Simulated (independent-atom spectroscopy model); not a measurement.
Angle-resolved photoemission from 6.4 nm BN on SiO₂

Model calculation of the angle-resolved photoelectron peak ratio of a uniform film on a substrate, with effective attenuation lengths from TPP-2M inelastic mean free paths (nominal band gaps) corrected for elastic scattering by the single-scattering albedo, Dirac-Hartree-Slater cross sections, magic-angle geometry in the dipole approximation. Angles are from the surface normal. Film BN (2.09 g/cm³) on SiO₂ (2.2 g/cm³), photon energy 1486.7 eV, peaks N 1s (film) and O 1s (substrate).

Attenuation lengths: 2.85 nm for the film peak in the film, 2.56 nm for the substrate peak in the film and 2.59 nm in the substrate.

The ratio is R = R∞·[1 − exp(−d/(L_f cos θ))]/exp(−d/(L_s cos θ)), with L_f and L_s the first two lengths and R∞ = 0.7803 the ratio of the bulk signals, which holds the third.

```
emission angle (°)  film/substrate ratio
                 0                  8.48
                10                  8.85
                20                  10.1
                30                  12.9
                40                  19.3
                45                  25.6
                50                  36.9
                55                  59.6
```
